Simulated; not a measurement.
A starting guess for TiAl:

```xyz
2
Lattice="2.8555 0.0000 0.0000 0.0000 2.8555 0.0000 0.0000 0.0000 3.7428" Properties=species:S:1:pos:R:3 pbc="T T T"
Al     1.4278     1.4278     1.8714
Ti     0.0000     0.0000     0.0000
```

Problem. What pressure does DFT-PBEsol with PAW potentials find here?

Solution. 4.0 GPa.

Problem. Cell and atoms are relaxed under the start's symmetry. What changes?

Solution. The volume grows by 3.4 % and the energy changes by -26 meV/atom; space group P4/mmm. Structure at the end of this first relaxation, on a coarse k-mesh:
```xyz
2
Lattice="2.7980 0.0000 0.0000 0.0000 2.7980 0.0000 0.0000 0.0000 4.0297" Properties=species:S:1:pos:R:3 pbc="T T T"
Al     1.3990     1.3990     2.0148
Ti     0.0000     0.0000     0.0000
```

The PBEsol relaxation kept the symmetry of its start. The run is not spin-polarised.

Potentials: the later of the program's two PAW sets.
